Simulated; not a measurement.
Consider the following.

Relaxed TaS2 (CdI2 type):

```
TaS2
1.0
    3.32937     0.00000     0.00000
   -1.66469     2.88332     0.00000
    0.00000     0.00000     5.78619
Ta S
1 2
Direct
  0.00000   0.00000   0.00000
  0.33333   0.66667   0.26690
  0.66667   0.33333   0.73310
```

In each cell atom 3 (S, nearest neighbour Ta at 2.466 Å; its periodic images, 3.3 Å or more away, move with it) moves by s·(0.000, 0.000, 1.000) (along Cartesian z), the rest being held.

Calculation: PBE-D3(BJ) (plane waves to 420 eV, PAW, scalar-relativistic). k mesh 13×13×7 (Γ-centred), Fermi-Dirac smearing 0.05 eV. E stands for the smeared free energy. With partly filled bands, energies and forces of such displacements shift with the k mesh and the smearing. Spin-orbit coupling is left out, though Ta is heavy. TaS2 is run without spin polarisation. TaS2 was relaxed with its symmetry unable to fall. The PAW data are the program's earlier set. ΔE is measured from the undisplaced structure.

The scan covers s from -0.490 to 0.490 Å in 11 points.

Q: Is this a single well or a double well?

A: A single well with its minimum at or next to zero displacement.

Q: Is the energy the same for displacements of ±0.490 Å, and if not, which side lies higher?

A: Not even: the positive side lies higher at ±0.490 Å. With its periodic images moving along, the atom's site symmetry in this cell is 3m..

Q: What force acts on the atom along the line at s = -0.490 Å?

A: 4.31 eV/Å.

Q: What is the force constant k = d²E/ds² of this move at s = 0?

A: 14.4 eV/Å².

(A displaced cell: forces are minus the slopes of the energy, force constants its curvatures, and phonons follow from these.)
